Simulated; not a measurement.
Na (hcp, Mg type)

```xyz
2
Lattice="3.7414 0.0000 0.0000 -1.8707 3.2402 0.0000 0.0000 0.0000 6.1134" Properties=species:S:1:pos:R:3 pbc="T T T"
Na     0.0000     2.1601     1.5284
Na     1.8707     1.0801     4.5851
```

The slice is a (0001) plane (indices of the conventional cell) through the point (0.333, 0.667, 0.250) (fractional), spanned by u = [110] and v = [1 -1 0] in vectors of this cell: u (3.74 Å) and v (6.48 Å, at 90° to u). It covers one period; positions are fractions (u, v).

Calculation: PBE (plane waves to 420 eV, PAW, scalar-relativistic). k mesh 14×14×8. These are valence fields of a PAW run, semicore shells included where kept as valence: close to a nucleus they are smooth pseudo fields. Na was relaxed with its symmetry unable to fall. This is one of several known forms of Na; the measured ambient cells at hand have space group No. 229.

Three fields on this plane, each scaled to ten steps between its own extremes (0 low, 9 high; the total valence density on a logarithmic scale, the potential cut 8 eV below its top; x marks points blanked near nuclei; v = 0 in the bottom row):

Map A
```
|xxxxx4100014xxxx|
|xxxx931000139xxx|
|xxxx510000015xxx|
|xx9521000001259x|
|5431100000001134|
|1010000000000010|
|0000000000000000|
|0000001111100000|
|0000113454311000|
|0001259xxx952100|
|00015xxxxxxx5100|
|00129xxxxxxx9210|
|0014xxxxxxxxx410|
|0015xxxxxxxxx510|
|0014xxxxxxxxx410|
|00139xxxxxxx9310|
|00015xxxxxxx5100|
|0001259xxx952100|
|0000113454311000|
|0000001010100000|
|0000000000000000|
|1110000000000011|
|5431100000001134|
|xx9521000001259x|
|xxxx510000015xxx|
|xxxx921000129xxx|
|xxxxx4100014xxxx|
|xxxxx5100015xxxx|
```

Map B
```
|xxxxx3688863xxxx|
|xxxx047898740xxx|
|xxxx368999863xxx|
|xx0257899987520x|
|2345789999987543|
|6677889999988776|
|8888888888888888|
|9998877666778899|
|9998754323457899|
|9987520xxx025789|
|99863xxxxxxx3689|
|98740xxxxxxx0478|
|8863xxxxxxxxx368|
|8863xxxxxxxxx368|
|8863xxxxxxxxx368|
|98740xxxxxxx0478|
|99863xxxxxxx3689|
|9987520xxx025789|
|9998754323457899|
|9998877666778899|
|8888888888888888|
|6677889999988776|
|2345789999987543|
|xx0257899987520x|
|xxxx368999863xxx|
|xxxx047898740xxx|
|xxxxx3688863xxxx|
|xxxxx3688863xxxx|
```

Map C
```
|xxxxx0158510xxxx|
|xxxx002686200xxx|
|xxxx003898300xxx|
|xx0002699962000x|
|0000258999852000|
|0013588999885310|
|4457776555677754|
|8887531101135788|
|9875200000002578|
|8852000xxx000258|
|87300xxxxxxx0037|
|86100xxxxxxx0016|
|7510xxxxxxxxx015|
|7500xxxxxxxxx005|
|8510xxxxxxxxx015|
|86200xxxxxxx0026|
|98300xxxxxxx0038|
|9962000xxx000269|
|9985200000002589|
|9988531000135889|
|5567775444577765|
|0113578888875311|
|0000257898752000|
|xx0002588852000x|
|xxxx003787300xxx|
|xxxx001686100xxx|
|xxxxx0157510xxxx|
|xxxxx0057500xxxx|
```

Q: Assign the maps to these fields: electron localisation function (ELF); valence electron density; electrostatic potential energy of an electron, from the cell's mean.

A: A is the valence electron density; B is the electrostatic potential energy of an electron, from the cell's mean; C is the electron localisation function (ELF).
